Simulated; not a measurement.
Given:

Mn₃Sn:
```yaml
crystal:
  lattice:
    - [5.75375, 0.00000, 0.00000]
    - [-2.87688, 4.98289, 0.00000]
    - [0.00000, 0.00000, 4.60260]
  atoms:
    - { symbol: Mn, position: [0.83671, 0.67342, 0.25000] }
    - { symbol: Mn, position: [0.16329, 0.83671, 0.75000] }
    - { symbol: Mn, position: [0.32658, 0.16329, 0.25000] }
    - { symbol: Mn, position: [0.16329, 0.32658, 0.75000] }
    - { symbol: Mn, position: [0.83671, 0.16329, 0.25000] }
    - { symbol: Mn, position: [0.67342, 0.83671, 0.75000] }
    - { symbol: Sn, position: [0.33333, 0.66667, 0.25000] }
    - { symbol: Sn, position: [0.66667, 0.33333, 0.75000] }
```
The run is spin-polarised.

This is the r²SCAN-relaxed structure.

### Question
All from DFT-r²SCAN with PAW potentials, unless another level is named. Give the magnetic order.

### Answer
ferromagnetic.

### Question
Next, the Bader charges?

### Answer
Mn +0.22, Sn -0.66 e.

Space group P6_3/mmc. The r²SCAN relaxation kept the symmetry of its start. The final state is ferromagnetic, chosen from 3 collinear starts compared on coarse meshes (ties went to the first, and starts can fall back to one state), not a proven ground state: one antiferromagnetic start ended almost level with it in energy. Real Mn₃Sn is a non-collinear triangular antiferromagnet, an order that collinear runs cannot reach. The program gave a warning on the electronic state, which may not be the lowest. For itinerant 3d metals, meta-GGAs of the SCAN family and hybrids are commonly reported to give too large moments. Spin–orbit coupling is left out wherever it is not named.

Potentials: the later of the program's two PAW sets.
